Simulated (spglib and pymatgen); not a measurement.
## Sr$_{3}$BiN: one structure

Here is the system:

```
Sr3BiN
1.0
    5.23494     0.00000     0.00000
    0.00000     5.23494     0.00000
    0.00000     0.00000     5.23494
Sr Bi N
3 1 1
Direct
  0.50000   0.50000   0.00000
  0.00000   0.50000   0.50000
  0.50000   0.00000   0.50000
  0.00000   0.00000   0.00000
  0.50000   0.50000   0.50000
```

Problem. Reduce this cell to its standard setting and name the space group.

Solution. Cubic, point group m-3m, Pearson symbol cP5, anti-perovskite structure; the primitive cell holds 5 atoms. Sites, in one of the equivalent choices of origin:

Space group Pm-3m (No. 221); a = 5.235 Å, b = 5.235 Å, c = 5.235 Å, α = 90.00°, β = 90.00°, γ = 90.00°

| atom | site | symmetry | x | y | z |
|---|---|---|---|---|---|
| Sr | 3c | 4/mm.m | 0.0000 | 0.5000 | 0.5000 |
| Bi | 1a | m-3m | 0.0000 | 0.0000 | 0.0000 |
| N | 1b | m-3m | 0.5000 | 0.5000 | 0.5000 |

Coordinates from mp-570008 of the Materials Project (computed, not measured). Worked out with spglib and pymatgen to 0.01 Å.
